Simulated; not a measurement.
BP:
```yaml
crystal:
  lattice:
    - [3.19821, 0.00000, 0.00000]
    - [-1.59911, 2.76974, 0.00000]
    - [0.00000, 0.00000, 7.96683]
  atoms:
    - { symbol: B, position: [0.33333, 0.66667, 0.25000] }
    - { symbol: P, position: [0.66667, 0.33333, 0.25000] }
    - { symbol: P, position: [0.33333, 0.66667, 0.75000] }
    - { symbol: B, position: [0.66667, 0.33333, 0.75000] }
```

Relaxed with r²SCAN+D4.

### Question
Give charges and volumes of the independent atoms from Bader basins, plane-wave PAW r²SCAN+D4.

### Answer


```csv
atom,Bader charge (e),Bader volume (Å³)
B1,+1.18,7.1
P2,-1.18,28.2
```

Space group P6_3/mmc. The start of the workflow was typed in or built on a structure type; neither database checked (COD, Materials Project) lists it. It is not the phase usual at ambient conditions (space group No. 216). The cell was relaxed with r²SCAN+D4 under the symmetry of its start; its stability against distortions is not shown here.

Potentials: the earlier of the program's two PAW sets. The files were generated under PBE; for other functionals the program regenerates the frozen cores, and for LDA and PBEsol the local potential too.
